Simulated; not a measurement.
Input file for the program:

Input:
```yaml
crystal:
  lattice:
    - [0.0, 2.5448832859, 2.5448832859]
    - [2.5448832859, 0.0, 2.5448832859]
    - [2.5448832859, 2.5448832859, 0.0]
  atoms:
    - { symbol: Yb, position: [0.0, 0.0, 0.0] }
kpoints:
  mp_grid: { grid: [29, 29, 29] }
hamiltonian:
  xc: pbe
  dispersion: d3bj
  pseudopotentials: { kind: paw }
scf:
  occupations: { method: fermi_dirac, width: 0.1 }
elastic: { mode: relaxed_ion, stencil: two_point, amplitude: 0.005, f_tol: 0.0005 }
```

Output (shortened):

```
Pseudopotential: Yb, paw, valence charge 24
Functional definition: PBE
Crystal: 1 atoms, lattice volume = 32.964 Å³
Basis set: ecut = 420 eV, 645 PW (Γ), exchange–correlation on 50×50×50 points (8 copies of the dense FFT grid, shifted against one another)
Bands: 16, of which v1, the nominal top of the filled ones, is band 12 counted from 1 (11 counted from 0)
Symmetry: 48 space group operations
Space group: Fm-3m (ITA 225), of the structure as read, at distance tolerance 3.2e-5 Å
k-points: 680 of 24389
SCF 1 converged in 12 iterations: F = -13795.377893 eV  dr2 = 2.01e-14
Crystal: 1 atoms, lattice volume = 32.799 Å³
Basis set: ecut = 420 eV, 629 PW (Γ), exchange–correlation on 50×50×50 points (8 copies of the dense FFT grid, shifted against one another)
Symmetry: 16 space group operations
k-points: 1800 of 24389
SCF 2 converged in 11 iterations: F = -13795.377808 eV  dr2 = 5.64e-14
Crystal: 1 atoms, lattice volume = 33.128 Å³
SCF 3 converged in 9 iterations: F = -13795.377857 eV  dr2 = 1.09e-14
Crystal: 1 atoms, lattice volume = 32.963 Å³
Basis set: ecut = 420 eV, 643 PW (Γ), exchange–correlation on 50×50×50 points (8 copies of the dense FFT grid, shifted against one another)
Symmetry: 8 space group operations
k-points: 3375 of 24389
SCF 4 converged in 9 iterations: F = -13795.377830 eV  dr2 = 2.06e-14
Crystal: 1 atoms, lattice volume = 32.963 Å³
SCF 5 converged in 8 iterations: F = -13795.377830 eV  dr2 = 2.58e-14
SCF converged after 12 iterations
Free energy (F): -13795.377893 eV
Harris-Foulkes:  -13795.377893 eV  (|F-HF|=3.64e-12)
Internal energy: -13795.294030 eV  (E = F + TS)
E sigma→0 (E₀):  -13795.335962 eV
Entropy (-TS):   -0.083863 eV (-83.863 meV/atom)
Fermi energy:    11.785233 eV
--- Per-component energies (eV) ---
  E_band       = 24.309041
  E_kinetic    = 356.137768
  E_local      = -6098.438271  (includes V_loc(G=0)·N_el)
  E_nonlocal   = 546.982305
  E_hartree    = 2652.137414
  E_xc         = -163.903467
  E_vxc        = -204.129291  (∫ρ·V_xc dr)
  E_paw        = -7352.169243  (= ΣΔE_a)
  E_vpaw       = 119.481686  (= ΣTr[D̂ρ^β])
  E_aug_tail   = 0.000003  (compensation charges beyond the density's cutoff)
  E_ewald      = -3735.706068
  E_disp       = -0.334471  (pairwise vdW)
  E_smearing   = -0.083863  (= −TS)
  E_closure    = 0.000000  (closes the sum)
  Σ components = -13795.377893   (vs F -13795.377893, Δ=0.00e0)
--- Forces (eV/Å), atoms counted from 1 ---
  atom   1  Yb     0.00000000     0.00000000     0.00000000
  max |Σ_I F_I| component: 0.0 eV/Å
--- Stress (GPa, compression-positive) ---
        0.023597       0.000000       0.000000
        0.000000       0.023597       0.000000
        0.000000       0.000000       0.023597
  P = ⅓ Tr σ = 0.0236 GPa (0.236 kbar)
--- Band table (eV; the first three rows and the last of 680) ---
  k-point 0: bands = ["-39.8771", "-12.0201", "-12.0201", "-12.0201", "6.4033", "11.1206", "11.2254", "11.2254", "11.2254", "11.3382", "11.3382", "11.3382", "14.6990", "14.6990", "14.6990", "17.0225"]
  k-point 1: bands = ["-39.8769", "-12.0257", "-12.0208", "-12.0208", "6.4338", "11.1209", "11.2248", "11.2261", "11.2261", "11.3363", "11.3363", "11.3382", "14.6572", "14.7156", "14.7156", "17.0012"]
  k-point 2: bands = ["-39.8760", "-12.0421", "-12.0229", "-12.0229", "6.5247", "11.1218", "11.2230", "11.2284", "11.2284", "11.3308", "11.3308", "11.3384", "14.5379", "14.7628", "14.7628", "16.9429"]
  k-point 679: bands = ["-39.8442", "-12.3237", "-12.3080", "-12.1873", "11.1484", "11.1775", "11.2246", "11.2254", "11.2546", "11.2557", "11.2972", "11.6818", "12.5618", "12.6449", "14.9125", "19.1717"]
--- Elastic constants: 2 strain directions × 2 members + reference (group order 48) ---
  dense FFT box of the reference and of every strained cell: 25×25×25
  strains applied: 11, 23; error gains: componentwise 1.00 (the most a stress slope's error grows in a printed constant), spectral 1.73 (1 for all six strains …
  pairwise dispersion correction: d3bj (s6 = 1.0, s8 = 0.7875, a1 = 0.4289, a2_bohr = 4.4407), with the weights of each atom's references fixed at the …
  C = ∂σ_k/∂η_j (tension-positive GPa; Voigt order 11 22 33 23 13 12):
        23.928     18.504     18.504      0.000      0.000      0.000
        18.504     23.928     18.504      0.000      0.000      0.000
        18.504     18.504     23.928      0.000      0.000      0.000
         0.000      0.000      0.000     24.971      0.000      0.000
         0.000      0.000      0.000      0.000     24.971      0.000
         0.000      0.000      0.000      0.000      0.000     24.971
  reference stress σ⁰ (GPa):     -0.024     -0.024     -0.024      0.000      0.000      0.000
  moduli (Voigt/Reuss/Hill, GPa): K = 20.31/20.31/20.31   G = 16.07/5.83/10.95   E = 27.84   ν = 0.272
  mechanically stable: yes (min eigenvalue of sym C = 5.42 GPa)
  strain η (Voigt 11):  stress-route row diagonal C_11 = 23.93 GPa, energy-path curvature d²(F+E_count+ΔE)/dδ²/Ω₀ = 23.94 GPa
         δ    σ_11 (GPa)             F (eV)   n_scf  n_hpsi   n_pw
    -5.000e-3      -0.1422      -13795.3778080      11  740276    654   relax 0 steps, max|allowed force component| 0.00e0 eV/Å
     5.000e-3       0.0970      -13795.3778566       9  758221    661   relax 0 steps, max|allowed force component| 0.00e0 eV/Å
  strain η (Voigt 23):  stress-route row diagonal C_44 = 24.97 GPa, energy-path curvature d²(F+E_count+ΔE)/dδ²/Ω₀ = 24.99 GPa
         δ    σ_23 (GPa)             F (eV)   n_scf  n_hpsi   n_pw
    -5.000e-3      -0.1249      -13795.3778300       9  1275050    656   relax 0 steps, max|allowed force component| 0.00e0 eV/Å
     5.000e-3       0.1249      -13795.3778300       8  1171693    656   relax 0 steps, max|allowed force component| 0.00e0 eV/Å
```

Cost: roughly 7 core-minutes on shared cores.

The PBE+D3(BJ) relaxation kept the symmetry of its start. The run is not spin-polarised. The volume lies over 15 % below that of the usual cell of this phase: another minimum, or an error of the functional. The 4f shell is in the valence. No Hubbard U is applied. The pairwise dispersion correction was not fitted to metals. As this level gives no gap, shear constants depend on the k-mesh and smearing (Fermi–Dirac, 0.1 eV here). Scalar-relativistic: spin–orbit coupling is off unless named, which matters more the heavier the elements.

Potentials: the later of the program's two PAW sets.

The program is a plane-wave DFT code.
